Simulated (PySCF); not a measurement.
**What different calculations give for the cation H5GeSi+ (charge +1, singlet; atoms connected as in [SiH2][GeH3])**

```csv
quantity,value,level,conditions
highest occupied level,-17.07 eV,"HF/def2-TZVPD, PySCF",[1]
highest occupied level,-13.33 eV,"PBE/def2-TZVPD, PySCF",[1]
highest occupied level,-13.62 eV,"r2SCAN/def2-TZVPD, PySCF",[2]
orbital gap,11.20 eV,"HF/def2-TZVPD, PySCF",[1]
orbital gap,3.14 eV,"PBE/def2-TZVPD, PySCF",[1]
orbital gap,3.65 eV,"r2SCAN/def2-TZVPD, PySCF",[2]
```

[1] gas phase, geometry B3LYP-D3(BJ)/def2-TZVP. [2] gas phase, geometry PBE0-D3(BJ)/def2-TZVP.

Each value carries the errors of the level beside it; levels differ from row to row.
